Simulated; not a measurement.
A starting guess for Hf:

```yaml
crystal:
  lattice:
    - [3.20000, 0.00000, 0.00000]
    - [-1.60000, 2.77128, 0.00000]
    - [0.00000, 0.00000, 5.06240]
  atoms:
    - { symbol: Hf, position: [0.33333, 0.66667, 0.75000] }
    - { symbol: Hf, position: [0.66667, 0.33333, 0.25000] }
```

Question: What pressure does DFT-r²SCAN with PAW potentials find here?

Answer: -0.4 GPa.

Question: Cell and atoms are relaxed under the start's symmetry. What changes?

Answer: The volume shrinks by 0.4 % and the energy changes by 0 meV/atom; space group P6_3/mmc. Structure at the end of this first relaxation, on a 12×12×7 k-mesh:
```yaml
crystal:
  lattice:
    - [3.19725, 0.00000, 0.00000]
    - [-1.59862, 2.76890, 0.00000]
    - [0.00000, 0.00000, 5.05157]
  atoms:
    - { symbol: Hf, position: [0.33333, 0.66667, 0.75000] }
    - { symbol: Hf, position: [0.66667, 0.33333, 0.25000] }
```

Symmetry was held in the r²SCAN relaxation. No spin polarisation was allowed. Scalar-relativistic: spin–orbit coupling is off unless named, which matters more the heavier the elements.

Potentials: the later of the program's two PAW sets.
